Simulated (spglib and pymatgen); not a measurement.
```cif
data_S8Si4
_chemical_formula_sum 'Si4 S8'
_space_group_name_H-M_alt 'Ibam'
_space_group_IT_number 72
_space_group_name_Hall '-I 2 2c'
_cell_length_a 5.74938
_cell_length_b 9.82090
_cell_length_c 5.54871
_cell_angle_alpha 90.000
_cell_angle_beta 90.000
_cell_angle_gamma 90.000
loop_
_atom_site_label
_atom_site_type_symbol
_atom_site_symmetry_multiplicity
_atom_site_Wyckoff_symbol
_atom_site_fract_x
_atom_site_fract_y
_atom_site_fract_z
_atom_site_occupancy
Si1 Si 4 a 0.00000 0.00000 0.25000 1
S1 S 8 j 0.20144 0.11525 0.00000 1
```

### Question
How many optical modes are there at Γ, of which symmetry, and which show in IR and Raman spectra?

### Answer
Point group mmm, 6 atoms in the primitive cell, 18 modes. Γ = 2Ag + 3B1g + 2B2g + 2B3g + Au + 2B1u + 3B2u + 3B3u. Acoustic: B1u + B2u + B3u. IR active: B1u + 2B2u + 2B3u. Raman active: 2Ag + 3B1g + 2B2g + 2B3g. Silent: Au. (Labels as in phonopy's character tables, standard setting.)

Structure: Materials Project mp-1602, relaxed with DFT. By spglib and pymatgen, symprec 0.01 Å.
